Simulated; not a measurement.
BiIO:
```xyz
6
Lattice="3.9936 0.0000 0.0000 0.0000 3.9936 0.0000 0.0000 0.0000 9.3593" Properties=species:S:1:pos:R:3 pbc="T T T"
Bi     0.0000     1.9968     8.1402
Bi     1.9968     0.0000     1.2191
I      1.9968     0.0000     6.2903
I      0.0000     1.9968     3.0690
O      0.0000     0.0000     0.0000
O      1.9968     1.9968     0.0000
```

Relaxed with r²SCAN+D4. Special points in fractions of this cell's reciprocal vectors: Γ (0.000, 0.000, 0.000); X (0.000, 0.500, 0.000); M (0.500, 0.500, 0.000); Z (0.000, 0.000, 0.500); R (0.000, 0.500, 0.500); A (0.500, 0.500, 0.500).

Question: List the band energies nearest the valence-band maximum at these points for the unnamed program at the r²SCAN+D4 with spin–orbit coupling level (PAW).

Answer: In eV from the valence-band maximum; about four levels below and three above (degenerate sets whole), none deeper than 8.9 eV; points with the same levels are listed once.

```json
[
 {"k": "Γ", "below": "-0.38 -0.38 -0.34 -0.34", "above": "1.53 1.53 2.03 2.03"},
 {"k": "X", "below": "-0.04 -0.04 -0.04 -0.04", "above": "3.13 3.13 3.13 3.13"},
 {"k": "M", "below": "-0.94 -0.94 -0.94 -0.94", "above": "2.27 2.27 2.27 2.27"},
 {"k": "Z", "below": "-0.14 -0.14 -0.07 -0.07", "above": "1.52 1.52 1.73 1.73"},
 {"k": "R", "below": "-0.04 -0.04 -0.04 -0.04", "above": "3.10 3.10 3.10 3.10"},
 {"k": "A", "below": "-1.05 -1.05 -1.05 -1.05", "above": "2.68 2.68 2.68 2.68"}
]
```

Space group P4/nmm. The workflow started from a Materials Project entry (that database holds measured and hypothetical structures alike); the Crystallography Open Database files this formula in space group No. 129, but the cells were not matched. Its standing as an ambient phase is unchecked. Symmetry was held in the r²SCAN+D4 relaxation; its stability against distortions is not shown here.

Potentials: the later of the program's two PAW sets.
